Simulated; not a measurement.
Input file for the program:

Input:
```yaml
crystal:
  lattice:
    - [0.0, 2.6525404815, 2.6525404815]
    - [2.6525404815, 0.0, 2.6525404815]
    - [2.6525404815, 2.6525404815, 0.0]
  atoms:
    - { symbol: La, position: [0.0, 0.0, 0.0] }
    - { symbol: N, position: [0.5, 0.5, 0.5] }
kpoints:
  mp_grid: { grid: [9, 9, 9] }
hamiltonian:
  xc: r2scan
  pseudopotentials: { paw: { folder: ./paw }, kind: paw }
scf:
  occupations: { method: fixed }
checkpoint: { read: static.run }
output: { bader: true, populations: true }
```

Output (shortened):

```
La: projections on atomic orbitals take those of the free atom [Kr 4d10] 4f0 5s2 5p6 5d1 6s2, of charge +0.00 (hamiltonian.pseudopotentials.projection_atoms) …
Pseudopotential: La, paw, valence charge 11
Pseudopotential: N, paw, valence charge 5
Functional definition: r2SCAN
Crystal: 2 atoms, lattice volume = 37.326 Å³
Basis set: ecut = 500 eV, 941 PW (Γ), exchange–correlation on 120×120×120 points (64 copies of the dense FFT grid, shifted against one another)
Bands: 12, of which v1, the nominal top of the filled ones, is band 8 counted from 1 (7 counted from 0)
Symmetry: 48 space group operations
Space group: Fm-3m (ITA 225), of the structure as read, at distance tolerance 3.3e-5 Å
k-points: 35 of 729
Stability of the state it starts from, as read at its close in the unpolarized treatment …
iter 1 solved again at ethr=1.86e-9 eV; its pass at ethr=3.10e-3 eV (dr2=2.98e-7 eV) is discarded
SCF iter   1: F=—  HF=-6652.721983 eV  |F-HF|=—  |Δ(HF+E_count)|=         —  Δρ=3.32e-7  dr2=6.33e-11  dr2_τ=4.32e-12  ethr=1.86e-9  ⟨swp⟩=3.6  Hψ=3332  notcnv=0  defer=47
preconditioner: auto → none
SCF iter   2: F=-6652.721983 eV  HF=-6652.721983 eV  |F-HF|=6.55e-11  |Δ(HF+E_count)|=  1.13e-10  Δρ=4.42e-7  dr2=7.81e-11  dr2_τ=1.05e-11  ethr=1.00e-12  ⟨swp⟩=6.3  Hψ=1824  notcnv=0
SCF 1 converged in 2 iterations: F = -6652.721983 eV  dr2 = 7.81e-11
SCF converged after 2 iterations
Free energy (F): -6652.721983 eV
Harris-Foulkes:  -6652.721983 eV  (|F-HF|=6.55e-11)
Internal energy: -6652.721983 eV  (E = F + TS)
E sigma→0 (E₀):  -6652.721983 eV
Fermi energy:    11.483837 eV
--- Per-component energies (eV) ---
  E_band       = -5.311337
  E_kinetic    = 312.846797
  E_local      = -388.671147  (includes V_loc(G=0)·N_el)
  E_nonlocal   = 120.931866
  E_hartree    = 135.632139
  E_xc         = -194.461297
  E_vxc        = -241.324712  (∫ρ·V_xc dr)
  E_paw        = -5567.889357  (= ΣΔE_a)
  E_vpaw       = -93.087580  (= ΣTr[D̂ρ^β])
  E_aug_tail   = -0.000004  (compensation charges beyond the density's cutoff)
  E_vtau       = 12.729097  (kinetic-family band-sum trace: ∫τ·v_τ [+ j·A + Jᵃ·Aᵃ] dr)
  E_ewald      = -1071.149638
  E_core_change = 0.038658  (= ΣΔE_core)
  E_smearing   =  0.000000  (= −TS)
  E_closure    = 0.000000  (closes the sum)
  Σ components = -6652.721983   (vs F -6652.721983, Δ=0.00e0)
  [band-id]    e_kinetic+e_local+e_nonlocal+2·e_hartree+e_vxc+e_vpaw+e_augmentation_tail+e_vtau = -5.311406   (vs E_band -5.311337, Δ=-6.91e-5)
--- Band table (eV; the first three rows and the last of 35) ---
  k-point 0: bands = ["-20.7536", "-3.3573", "-3.3573", "-3.3573", "-1.1508", "11.0679", "11.0679", "11.0679", "14.5982", "14.5982", "14.5982", "14.9783"]
  k-point 1: bands = ["-20.7265", "-3.7915", "-3.3723", "-3.3723", "-0.7582", "10.6462", "10.8053", "10.8053", "14.2436", "14.7653", "14.7653", "15.4673"]
  k-point 2: bands = ["-20.6569", "-4.5711", "-3.4098", "-3.4098", "-0.0869", "9.7827", "10.2468", "10.2468", "14.2043", "15.1345", "15.1345", "15.8683"]
  k-point 34: bands = ["-20.4451", "-4.7053", "-4.2805", "-4.1323", "-0.3443", "9.6334", "10.9572", "11.0294", "14.1135", "14.8640", "15.7769", "15.7783"]
--- Löwdin populations: 2 sites ---
  site symbol       q [e]
     0     La     10.2775
     1      N      5.6875
  spilling = 0.002188 (of n_electrons = 16.000000)
--- Bader charges: 2 sites ---
  site symbol  charge [e]  shift [e]
     0     La      1.8132     0.0000
     1      N     -1.8132     0.0000
  shift: an alarm, by how much a part of what the PAW files miss would move the charge. Where it is large, compare
  with a run on PAW files of another source; a small one proves nothing
  estimated error of the sums over rays = 2.5e-4 e
```

Cost: roughly 11 core-seconds on shared cores.

The start of the workflow was typed in or built on a structure type; the Crystallography Open Database files this formula in space group No. 225, but the cells were not matched. Whether it is the stable phase at ambient conditions was not checked. The r²SCAN relaxation kept the symmetry of its start; whether a distortion lowers the energy is not shown. Spin–orbit coupling is left out wherever it is not named.

Potentials: the earlier of the program's two PAW sets.

The program is a plane-wave DFT code.
